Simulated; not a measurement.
KNbO₃:
```yaml
crystal:
  lattice:
    - [4.02647, 0.00000, 0.00000]
    - [0.00000, 4.02647, 0.00000]
    - [0.00000, 0.00000, 4.02647]
  atoms:
    - { symbol: K, position: [0.50000, 0.50000, 0.50000] }
    - { symbol: Nb, position: [0.00000, 0.00000, 0.00000] }
    - { symbol: O, position: [0.00000, 0.50000, 0.00000] }
    - { symbol: O, position: [0.50000, 0.00000, 0.00000] }
    - { symbol: O, position: [0.00000, 0.00000, 0.50000] }
```

Relaxed with PBE.

Task: Give the Bader charges and basin volumes of the independent atoms, PBE (plane waves, PAW).

Result: 

```
atom  Bader charge (e)  Bader volume (Å³)
----  ----------------  -----------------
K1               +0.82               15.9
Nb2              +2.75                9.4
O3               -1.19               13.3
```

Space group Pm-3m (cubic perovskite). This is a known high-temperature phase of the composition, computed here at zero pressure and temperature. The cell was relaxed with PBE under the symmetry of its start. At this level the phase is dynamically unstable (imaginary phonons). The run is not spin-polarised.

Potentials: the later of the program's two PAW sets.
